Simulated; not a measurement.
**K₂NaCrF₆ single point**

The input, for the program (plane waves, PAW):

```yaml
crystal:
  lattice:
    - [0.0, 4.175505, 4.175505]
    - [4.175505, 0.0, 4.175505]
    - [4.175505, 4.175505, 0.0]
  atoms:
    - { symbol: K, position: [0.25, 0.25, 0.25] }
    - { symbol: K, position: [0.75, 0.75, 0.75] }
    - { symbol: Na, position: [0.5, 0.5, 0.5] }
    - { symbol: Cr, position: [0.0, 0.0, 0.0] }
    - { symbol: F, position: [0.77, 0.23, 0.23] }
    - { symbol: F, position: [0.23, 0.77, 0.23] }
    - { symbol: F, position: [0.23, 0.77, 0.77] }
    - { symbol: F, position: [0.77, 0.23, 0.77] }
    - { symbol: F, position: [0.23, 0.23, 0.77] }
    - { symbol: F, position: [0.77, 0.77, 0.23] }
  symmetry: { tolerance: 0.0003 }
kpoints:
  mp_grid: { grid: [5, 5, 5], shift: [0, 0, 0] }
  band_path:
    path:
      - [0.0, 0.0, 0.0]
      - [0.5, 0.0, 0.5]
      - [0.625, 0.25, 0.625]
      - [0.375, 0.375, 0.75]
      - [0.0, 0.0, 0.0]
      - [0.5, 0.5, 0.5]
      - [0.5, 0.25, 0.75]
      - [0.5, 0.0, 0.5]
    npoints: 8
magnetization:
  spin_polarized: false
scf:
  occupations: { method: cold, width: 0.0208 }
  lower_state_search: "off"
  max_iter: 200
hamiltonian:
  pseudopotentials: { kind: paw }
  xc: r2scan
basis:
  ecutwfc: 500
  fft_grid_basis: typed
output:
  forces: true
  stress: true
  eigenvalues: true
  bader: true
  populations: true
  elf: true
  write_potential: true
  volumetric_format: npy
  dos:
    e_range: [-12, 8]
    de: 0.05
    projected: { site_lists: { Cr: [Cr], F: [F], K: [K], Na: [Na] } }
checkpoint:
  read: saved_state
```

The run starts from an earlier solution of this cell. 

Output (shortened):

```
Pseudopotentials: kind: paw
Pseudopotential: K, paw, valence charge 9, recommended cutoff 500 eV (meta_gga), K.paw
Pseudopotential: Na, paw, valence charge 9, recommended cutoff 500 eV (meta_gga), Na.paw
Pseudopotential: Cr, paw, valence charge 14, recommended cutoff 500 eV (meta_gga), Cr.paw
Pseudopotential: F, paw, valence charge 7, recommended cutoff 500 eV (meta_gga), F.paw
Functional definition: r2SCAN
  exchange = r2scan_x(k0 = k0, k1 = k1, a1 = a1)
  correlation = r2scan_c
Crystal: 10 atoms, lattice volume = 145.599 Å³
Basis set: ecut = 500 eV, 3695 PW (Γ), exchange–correlation on 180×180×180 points (64 copies of the dense FFT grid, shifted against one another)
Bands: 52, of which v1, the nominal top of the filled ones, is band 42 counted from 1 (41 counted from 0)
Symmetry: 48 space group operations
Space group: Fm-3m (ITA 225), of the structure as read, at distance tolerance 1.6e-3 Å
k-points: 10 of 125
Initial density: read from a saved state, or passed on in memory by an earlier SCF of this step, an earlier step, the calling program or the single point that the run made first
Functional: x = r2scan, c = r2scan; τ floored in thin density (d = 2e-4 eV/Å³)
SCF iter   1: F=—  Δρ=1.50e-3  dr2=3.77e-4  dr2_τ=3.58e-3
SCF iter   2: F=—  S|Δr|=    0.00e0  Δρ=3.02e-4  dr2=9.94e-5  dr2_τ=1.23e-5  defer=1
SCF iter   3: F=—  S|Δr|=    0.00e0  Δρ=1.49e-4  dr2=4.10e-5  dr2_τ=1.50e-6  defer=1
SCF iter   4: F=—  S|Δr|=    0.00e0  Δρ=1.47e-4  dr2=3.95e-5  dr2_τ=8.19e-7  defer=1
SCF iter   5: F=—  S|Δr|=    0.00e0  Δρ=1.32e-4  dr2=3.33e-5  dr2_τ=6.29e-7  defer=1
SCF iter   6: F=—  S|Δr|=    0.00e0  Δρ=7.38e-5  dr2=1.02e-5  dr2_τ=3.87e-7  defer=1
SCF iter   7: F=—  S|Δr|=    0.00e0  Δρ=1.85e-5  dr2=5.36e-7  dr2_τ=2.43e-8  defer=1
SCF iter   8: F=-12825.7816 eV  S|Δr|=    0.00e0  Δρ=4.46e-6  dr2=2.55e-8  dr2_τ=2.43e-9
Free energy (F): -12825.7816 eV
Harris-Foulkes:  -12825.7816 eV  (|F-HF|=9.00e-9)
Internal energy: -12825.7803 eV  (E = F + TS)
E sigma→0 (E₀):  -12825.7812 eV
Entropy (-TS):   -0.0013 eV (-0.126 meV/atom)
Fermi energy:    5.9459 eV
--- Per-component energies (eV) ---
  E_band       = -998.6925
  E_kinetic    = 2217.5844
  E_local      = -8218.2696  (includes V_loc(G=0)·N_el)
  E_nonlocal   = 657.3050
  E_hartree    = 3169.8518
  E_xc         = -918.0841
  E_vxc        = -1325.8611  (∫ρ·V_xc dr)
  E_paw        = -4261.3173  (= ΣΔE_a)
  E_vpaw       = -760.7373  (= ΣTr[D̂ρ^β])
  E_aug_tail   = 0.0065  (compensation charges beyond the density's cutoff)
  E_vtau       = 91.5863  (kinetic-family band-sum trace: ∫τ·v_τ [+ j·A + Jᵃ·Aᵃ] dr)
  E_ewald      = -5471.9776
  E_core_change = -0.8793  (= ΣΔE_core)
  E_smearing   = -0.0013  (= −TS)
--- Forces (eV/Å), atoms counted from 1 ---
  atom   1  K      0.0000     0.0000     0.0000
  atom   2  K      0.0000     0.0000     0.0000
  atom   3  Na     0.0000     0.0000     0.0000
  atom   4  Cr     0.0000     0.0000     0.0000
  atom   5  F     -0.1908     0.0000     0.0000
  atom   6  F      0.0000    -0.1908     0.0000
  atom   7  F      0.1908     0.0000     0.0000
  atom   8  F      0.0000     0.1908     0.0000
  atom   9  F      0.0000     0.0000    -0.1908
  atom  10  F      0.0000     0.0000     0.1908
--- Stress (GPa, compression-positive) ---
       -2.9293       0.0000       0.0000
        0.0000      -2.9293       0.0000
        0.0000       0.0000      -2.9293
  P = ⅓ Tr σ = -2.9293 GPa (-29.293 kbar)
--- Löwdin populations: 10 sites ---
  site symbol       q [e]
     0      K      8.1543
     1      K      8.1543
     2     Na      8.1928
     3     Cr     12.5132
     4      F      7.6163
     5      F      7.6163
     6      F      7.6163
     7      F      7.6163
     8      F      7.6163
     9      F      7.6163
  spilling = 0.0035 (of n_electrons = 83.0000)
--- Bader charges: 10 sites ---
  site symbol  charge [e]  shift [e]
     0      K      0.9067     0.0000
     1      K      0.9067     0.0000
     2     Na      0.9046     0.0006
     3     Cr      1.9588     0.0025
     4      F     -0.7795     0.0003
     5      F     -0.7795     0.0003
     6      F     -0.7795     0.0003
     7      F     -0.7795     0.0003
     8      F     -0.7795     0.0003
     9      F     -0.7795     0.0003
```

Origin: a known structure type with other elements, at an estimated volume, so it need not be a known compound. Caveats: no spin polarisation, so a magnetic state may lie lower.

Run time: the run behind this (10 atoms in its input) took 86 s of wall time on one thread (processor not recorded). The program was a development build.
